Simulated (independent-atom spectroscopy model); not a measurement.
Angle-resolved photoemission from 1.1 nm Rh on InP

Simulated: angle-resolved photoelectron peak ratio of a uniform film on a substrate, with effective attenuation lengths from TPP-2M inelastic mean free paths (nominal band gaps) corrected for elastic scattering by the single-scattering albedo, Dirac-Hartree-Slater cross sections, magic-angle geometry in the dipole approximation. Angles are from the surface normal. Film Rh (11.46 g/cm³) on InP (4.81 g/cm³), photon energy 9251.7 eV, peaks Rh 2p3/2 (film) and In 2p3/2 (substrate).

Attenuation lengths: 5.49 nm for the film peak in the film, 4.91 nm for the substrate peak in the film and 8.48 nm in the substrate.

The ratio is R = R∞·[1 − exp(−d/(L_f cos θ))]/exp(−d/(L_s cos θ)), with L_f and L_s the first two lengths and R∞ = 1.493 the ratio of the bulk signals, which holds the third.

| emission angle (°) | film/substrate ratio |
| --- | --- |
| 0 | 0.339 |
| 10 | 0.345 |
| 20 | 0.364 |
| 30 | 0.400 |
| 40 | 0.461 |
| 45 | 0.506 |
| 50 | 0.567 |
| 55 | 0.651 |
